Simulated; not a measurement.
The relaxed structure here is a generated cell of NbAs: the first start was made by a random draw of sites in a space group, and the end was not matched to a known phase here, so it may be hypothetical.

A relaxed structure of NbAs. Space group C2/m (No. 12). Method: PBEsol (plane waves to 420 eV, PAW, scalar-relativistic).

Space group C2/m (No. 12); a = 9.2393 Å, b = 5.6043 Å, c = 5.2165 Å, α = γ = 90.00°, β = 116.47°

```csv
atom,site,symmetry,x,y,z
As,2c,2/m,0.5000,0.5000,0.5000
As,4e,-1,0.2500,0.2500,0.0000
Nb,2d,2/m,0.0000,0.5000,0.5000
Nb,4f,-1,0.2500,0.2500,0.5000
```
(The calculation used a cell of 6 atoms; values per cell refer to that cell.)

| Property | Result |
|---|---|
| Volume per atom | 20.15 Å³ |
| Band gap | zero (metallic) |
| Density of states at the Fermi level | about 0.83 states/eV/atom (0.05 eV Fermi–Dirac broadening, 10×10×10 k-mesh) |
| Shortest distances | As–Nb 2.61 Å; Nb–Nb 2.70 Å; As–As 2.80 Å |
| k-mesh | 10×10×10 |

Band energies at high-symmetry points (eV from the Fermi level; labels of this space group; no spin-orbit coupling), from −5 eV up to 2.3 eV:

```json
[
 {"point": "Γ", "energies": "-4.18 -4.04 -3.87 -2.96 -2.70 -2.64 -2.56 -1.77 -1.64 -0.74 -0.44 0.59 1.30 1.50 1.87 1.97 2.21"},
 {"point": "C", "energies": "-4.92 -4.72 -4.24 -3.73 -3.45 -1.94 -1.77 -1.76 -1.37 -1.03 -0.96 -0.46 0.09 0.89 1.27 1.33 1.44 1.97 2.21"},
 {"point": "C2", "energies": "-4.92 -4.72 -4.24 -3.73 -3.45 -1.94 -1.77 -1.76 -1.37 -1.03 -0.96 -0.46 0.09 0.89 1.27 1.33 1.44 1.97 2.21"},
 {"point": "Y2", "energies": "-3.66 -3.63 -2.98 -2.90 -2.42 -2.32 -1.35 -0.54 -0.33 0.01 0.38 0.68 0.84 0.99 1.34 1.81 1.95"},
 {"point": "M2", "energies": "-4.02 -2.62 -2.38 -0.61 -0.21 -0.17 0.08 0.16 0.24 0.44 0.66 0.86 1.64 1.66"},
 {"point": "D", "energies": "-4.58 -3.91 -3.54 -2.84 -2.21 -1.85 -1.50 -0.90 -0.59 -0.33 0.36 0.78 1.47 1.75 1.83 2.01"},
 {"point": "D2", "energies": "-4.58 -3.91 -3.54 -2.84 -2.21 -1.85 -1.50 -0.90 -0.59 -0.33 0.36 0.78 1.47 1.75 1.83 2.01"},
 {"point": "A", "energies": "-4.74 -4.45 -3.73 -3.04 -2.64 -2.61 -2.27 -2.12 -2.10 -1.43 -1.29 0.09 1.22 1.64 1.86 2.06"}
]
```

No spin polarisation in the result.

The run could not lose the symmetry of its start, so the end can be a saddle point.

All atoms sit on sites fixed by symmetry, so only the cell could relax.
